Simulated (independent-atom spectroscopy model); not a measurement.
Calculated: angle-resolved photoelectron peak ratio of a uniform film on a substrate, with effective attenuation lengths from TPP-2M inelastic mean free paths (nominal band gaps) corrected for elastic scattering by the single-scattering albedo, Dirac-Hartree-Slater cross sections, magic-angle geometry in the dipole approximation. Angles are from the surface normal. Film LiNbO₃ (4.39 g/cm³) on SiC (3.21 g/cm³), photon energy 1253.6 eV, peaks O 1s (film) and C 1s (substrate).

Attenuation lengths: 1.36 nm for the film peak in the film, 1.73 nm for the substrate peak in the film and 1.93 nm in the substrate.

**Question.** The model is R = R∞·[1 − exp(−d/(L_f cos θ))]/exp(−d/(L_s cos θ)), with L_f and L_s the lengths of the film and substrate peaks in the film, and R∞ = 2.242 the ratio of the two bulk signals. How thick is the film?

```tsv
emission angle (°)	film/substrate ratio
0	63.4
10	66.8
20	78.9
30	107
40	178
45	257
```

**Answer.** d = 5.8 nm. At normal emission 1 − exp(−d/L_f) = 0.986 and exp(−d/L_s) = 0.0349, which gives R ≈ 63.4.
